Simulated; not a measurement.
Input file for the program:

Input:
```yaml
crystal:
  lattice:
    - [6.0098971888, 0.0, 0.0]
    - [-3.0049485944, 5.2047236396, 0.0]
    - [0.0, 0.0, 33.0]
  periodic: [true, true, false]
  atoms:
    - { symbol: P, position: [0.0, 0.0, 0.5329002657] }
    - { symbol: S, position: [0.9911381649, 0.3068201463, 0.5522764559] }
    - { symbol: S, position: [0.3156819814, 0.0088618351, 0.5522764559] }
    - { symbol: S, position: [0.6931798537, 0.6843180186, 0.5522764559] }
    - { symbol: Cu, position: [0.3333333333, 0.6666666667, 0.541421874] }
    - { symbol: Bi, position: [0.6666666667, 0.3333333333, 0.4916677782] }
    - { symbol: P, position: [0.0, 0.0, 0.4645401002] }
    - { symbol: S, position: [0.0392399223, 0.711812105, 0.4477235441] }
    - { symbol: S, position: [0.6725721827, 0.9607600777, 0.4477235441] }
    - { symbol: S, position: [0.288187895, 0.3274278173, 0.4477235441] }
kpoints:
  mp_grid: { grid: [6, 6, 1] }
hamiltonian:
  xc: r2scan
  dispersion: d4
  pseudopotentials: { kind: paw }
scf:
  occupations: { method: gaussian, width: 0.005 }
relax:
  f_tol: 0.005
  max_steps: 150
output:
  eigenvalues: true
  stress: true
  write_potential: true
  volumetric_format: []
```

Output (shortened):

```
WARN output.stress: scf.convergence.dr2_threshold = 2.5e-8 eV (the default of a walk held to its f_tol) is looser than the 1e-9 eV advised for a printed stress …
Pseudopotential: P, paw, valence charge 5
Pseudopotential: S, paw, valence charge 6
Pseudopotential: Cu, paw, valence charge 19
Pseudopotential: Bi, paw, valence charge 15
Functional definition: r2SCAN
Crystal: 10 atoms, lattice volume = 1032.235 Å³
Basis set: ecut = 500 eV, 26041 PW (Γ), exchange–correlation on 180×180×972 points (64 copies of the dense FFT grid, shifted against one another)
Bands: 50, of which v1, the nominal top of the filled ones, is band 40 counted from 1 (39 counted from 0)
Symmetry: 3 space group operations
Space group: P3 (ITA 143), of the structure as read, at distance tolerance 1.0e-4 Å
k-points: 8 of 36 (time reversal used)
SCF 1 converged in 9 iterations: F = -25999.120152 eV  dr2 = 2.96e-7
relax step   1: F+E_penalty+E_count = -25999.12015231 eV  Δ(F+E_penalty+E_count) = +0.000e0 eV  max|allowed force component| = 1.537e0 eV/Å  Δτ_max = 0.0000 Å  (9 SCF iters, dr2 threshold 6.25e-7 eV, accepted)
Crystal: 10 atoms, lattice volume = 1032.235 Å³
SCF 2 converged in 8 iterations: F = -25999.381814 eV  dr2 = 3.52e-6
relax step   2: F+E_penalty+E_count = -25999.38181377 eV  Δ(F+E_penalty+E_count) = -2.617e-1 eV  max|allowed force component| = 5.226e-1 eV/Å  Δτ_max = 0.1471 Å  (8 SCF iters, dr2 threshold 1.00e-4 eV, accepted)
Crystal: 10 atoms, lattice volume = 1032.235 Å³
SCF 3 converged in 7 iterations: F = -25999.458059 eV  dr2 = 1.27e-5
  Residual-converged pass: ⟨swp⟩=1.1  Hψ=433  notcnv=0  max |occ|·‖R‖ = 7.0e-9 eV (tolerance 1.0e-8 eV)  dr2=1.27e-5  dr2_τ=2.59e-7  dr2_onsite=1.67e-6  max |Δocc| = 0.0e0
relax step   3: F+E_penalty+E_count = -25999.45805920 eV  Δ(F+E_penalty+E_count) = -7.625e-2 eV  max|allowed force component| = 1.470e-1 eV/Å  Δτ_max = 0.0708 Å  (7 SCF iters, dr2 threshold 1.71e-5 eV, accepted)
Crystal: 10 atoms, lattice volume = 1032.235 Å³
SCF 4 converged in 8 iterations: F = -25999.462656 eV  dr2 = 1.94e-7
  Residual-converged pass: ⟨swp⟩=1.0  Hψ=432  notcnv=0  max |occ|·‖R‖ = 7.1e-9 eV (tolerance 1.0e-8 eV)  dr2=1.94e-7  dr2_τ=7.23e-9  dr2_onsite=1.77e-8  max |Δocc| = 0.0e0
relax step   4: F+E_penalty+E_count = -25999.46265607 eV  Δ(F+E_penalty+E_count) = -4.597e-3 eV  max|allowed force component| = 1.122e-1 eV/Å  Δτ_max = 0.0290 Å  (8 SCF iters, dr2 threshold 1.71e-6 eV, accepted)
Crystal: 10 atoms, lattice volume = 1032.235 Å³
SCF 5 converged in 7 iterations: F = -25999.463328 eV  dr2 = 7.68e-7
  Residual-converged pass: ⟨swp⟩=1.1  Hψ=433  notcnv=0  max |occ|·‖R‖ = 7.0e-9 eV (tolerance 1.0e-8 eV)  dr2=7.68e-7  dr2_τ=5.09e-9  dr2_onsite=2.02e-7  max |Δocc| = 0.0e0
relax step   5: F+E_penalty+E_count = -25999.46332754 eV  Δ(F+E_penalty+E_count) = -6.715e-4 eV  max|allowed force component| = 1.581e-2 eV/Å  Δτ_max = 0.0094 Å  (7 SCF iters, dr2 threshold 9.96e-7 eV, accepted)
Crystal: 10 atoms, lattice volume = 1032.235 Å³
SCF 6 converged in 8 iterations: F = -25999.463436 eV  dr2 = 8.07e-9
relax step   6: F+E_penalty+E_count = -25999.46343604 eV  Δ(F+E_penalty+E_count) = -1.085e-4 eV  max|allowed force component| = 7.797e-3 eV/Å  Δτ_max = 0.0102 Å  (8 SCF iters, accepted)
Crystal: 10 atoms, lattice volume = 1032.235 Å³
SCF 7 converged in 7 iterations: F = -25999.463447 eV  dr2 = 1.22e-8
relax step   7: F+E_penalty+E_count = -25999.46344671 eV  Δ(F+E_penalty+E_count) = -1.067e-5 eV  max|allowed force component| = 3.273e-3 eV/Å  Δτ_max = 0.0028 Å  (7 SCF iters, accepted)
Crystal: 10 atoms, lattice volume = 1032.235 Å³
SCF 8 converged in 2 iterations: F = -25999.463447 eV  dr2 = 2.21e-9
WARN: The output density's exchange-correlation potential varies sharply where the density is thin …
SCF converged after 2 iterations
Free energy (F): -25999.463447 eV
Harris-Foulkes:  -25999.463447 eV  (|F-HF|=1.48e-9)
Internal energy: -25999.463447 eV  (E = F + TS)
E sigma→0 (E₀):  -25999.463447 eV
Fermi energy:    -4.853330 eV
--- Per-component energies (eV) ---
  E_band       = -1729.010333
  E_kinetic    = 1391.831758
  E_local      = -129341.675419  (includes V_loc(G=0)·N_el)
  E_nonlocal   = 1202.012307
  E_hartree    = 63396.144903
  E_xc         = -894.986543
  E_vxc        = -984.500973  (∫ρ·V_xc dr)
  E_paw        = -17180.069932  (= ΣΔE_a)
  E_vpaw       = -842.902469  (= ΣTr[D̂ρ^β])
  E_aug_tail   = -0.000113  (compensation charges beyond the density's cutoff)
  E_vtau       = 53.929900  (kinetic-family band-sum trace: ∫τ·v_τ [+ j·A + Jᵃ·Aᵃ] dr)
  E_ewald      = 55428.488366
  E_disp       = -0.942929  (pairwise vdW)
  E_core_change = -0.265846  (= ΣΔE_core)
  E_smearing   =  0.000000  (= −TS)
  E_closure    = 0.000000  (closes the sum)
  Σ components = -25999.463447   (vs F -25999.463447, Δ=0.00e0)
--- Forces (eV/Å), atoms counted from 1 ---
  atom   1  P      0.00000000     0.00000000    -0.00083904
  atom   2  S     -0.00051022     0.00032386    -0.00024526
  atom   3  S      0.00053558     0.00027994    -0.00024526
  atom   4  S     -0.00002536    -0.00060380    -0.00024526
  atom   5  Cu     0.00000000     0.00000000     0.00007034
  atom   6  Bi     0.00000000     0.00000000     0.00329547
  atom   7  P      0.00000000     0.00000000    -0.00239277
  atom   8  S      0.00013125     0.00123225     0.00019247
  atom   9  S      0.00100154    -0.00072979     0.00019247
  atom  10  S     -0.00113279    -0.00050246     0.00019247
  max |Σ_I F_I| component: 2.44e-5 eV/Å
--- 2D stress c σ (N/m, compression-positive) ---
        3.812185       0.000000       0.000000
        0.000000       3.812185       0.000000
        0.000000       0.000000       0.000000
  P = ½ c Tr σ = 3.8122 N/m
--- Band table (eV; the first three rows and the last of 8) ---
  k-point 0: bands = ["-121.1023", "-76.9978", "-76.9978", "-76.8603", "-29.6842", "-29.6842", "-29.6576", "-29.6576", "-29.6411", "-22.8512", "-21.8549", "-19.4708", "-19.4708", "-19.0828", "-19.0828", "-17.6056", "-15.6646", "-14.8166", "-12.0456", …
  k-point 1: bands = ["-121.1023", "-76.9978", "-76.9978", "-76.8603", "-29.6843", "-29.6841", "-29.6577", "-29.6576", "-29.6410", "-22.7910", "-21.8033", "-19.7019", "-19.5156", "-19.2332", "-19.1344", "-17.2934", "-15.6540", "-14.6765", "-12.2265", …
  k-point 2: bands = ["-121.1023", "-76.9978", "-76.9978", "-76.8603", "-29.6844", "-29.6840", "-29.6579", "-29.6577", "-29.6408", "-22.6537", "-21.6885", "-20.1244", "-19.5981", "-19.4671", "-19.2349", "-16.7896", "-15.6348", "-14.3693", "-12.3053", …
  k-point 7: bands = ["-121.1023", "-76.9978", "-76.9978", "-76.8603", "-29.6846", "-29.6838", "-29.6580", "-29.6577", "-29.6407", "-22.5339", "-21.5921", "-20.2962", "-19.8437", "-19.4841", "-19.4538", "-16.2279", "-15.7541", "-14.0202", "-12.1919", …
  ° read free of the cell's end (the report's vacuum.weakly_bound_levels)
--- Relaxed structure (7 steps of the walk, 7 accepted, 0 SCFs on fresh bases) ---
  F+E_penalty+E_count = -25999.46344671 eV   max|allowed force component| = 3.273e-3 eV/Å
  cell:  # Å, volume = 1032.2352 Å³
    - [6.009897188780669, 0.0, 0.0]
    - [-3.0049485943903345, 5.204723639616741, 0.0]
    - [0.0, 0.0, 33.0]
  atoms:
    - { symbol: P, position: [0.0, 0.0, 0.5331832950104437] }
    - { symbol: S, position: [0.9759049964236702, 0.3059976328907758, 0.5539078807370734] }
    - { symbol: S, position: [0.33009263646710557, 0.024095003576329793, 0.5539078807370734] }
    - { symbol: S, position: [0.6940023671092244, 0.6699073635328946, 0.5539078807370734] }
    - { symbol: Cu, position: [0.33333333333333337, 0.6666666666666669, 0.5429313697320953] }
    - { symbol: Bi, position: [0.666666666666667, 0.33333333333333337, 0.4903095240735448] }
    - { symbol: P, position: [-3.1203061558340144e-19, 0.0, 0.46382153191374925] }
    - { symbol: S, position: [0.05380845981663335, 0.7112272797595359, 0.44618688505298243] }
    - { symbol: S, position: [0.6574188199429025, 0.9461915401833668, 0.44618688505298243] }
    - { symbol: S, position: [0.28877272024046424, 0.3425811800570975, 0.44618688505298243] }
```

Cost: about 9 core-minutes (a rough figure) on shared cores.

This run is a variant of the relaxed cell: strain -4 % along x, -4 % along y, atoms relaxed.

The layer was typed in or built on a layer type; whether it exists free-standing was not checked. The strained cell keeps its size and symmetry.

Potentials: the later of the program's two PAW sets.

The program is a plane-wave DFT code.
